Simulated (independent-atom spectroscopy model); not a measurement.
## X-ray reflectivity of Si₃N₄ / SrTiO₃

Simulated: specular X-ray reflectivity by Parratt recursion with Névot-Croce roughness and Henke factors; no beam divergence or background; θ is the grazing angle of incidence, not 2θ. Photon energy 8047.8 eV; layers from the top.

| layer | density (g/cm³) | thickness (nm) | roughness of its top (nm) |
| --- | --- | --- | --- |
| Si₃N₄ | 2.74 | 7.78 | 0.49 |
| SrTiO₃ | 5.12 | substrate | 0.65 |

```tsv
θ (°)	log₁₀ R
0.1	-0.01
0.15	-0.01
0.2	-0.02
0.25	-0.04
0.3	-0.15
0.35	-1.81
0.4	-2.92
0.45	-2.26
0.5	-2.14
0.55	-2.17
0.6	-2.29
0.65	-2.47
0.7	-2.71
0.75	-3.04
0.8	-3.47
0.85	-4.09
0.9	-4.52
0.95	-4.13
1	-3.86
1.05	-3.74
1.1	-3.72
1.15	-3.78
1.2	-3.89
1.25	-4.08
1.3	-4.33
1.35	-4.67
1.4	-5.08
1.45	-5.34
1.5	-5.19
1.55	-4.99
1.6	-4.88
1.65	-4.85
1.7	-4.89
1.75	-4.98
1.8	-5.13
1.85	-5.34
1.9	-5.60
1.95	-5.88
2	-6.07
2.05	-6.08
2.1	-5.99
2.15	-5.92
2.2	-5.90
2.25	-5.94
2.3	-6.02
2.35	-6.14
2.4	-6.31
2.45	-6.51
2.5	-6.71
2.55	-6.86
```

The reflectivity stays below one half from 0.35° on. Away from its ends the grid shows 4 minima deeper than 0.02 in log₁₀ R, and log₁₀ R is -6.9 at 2.55°.
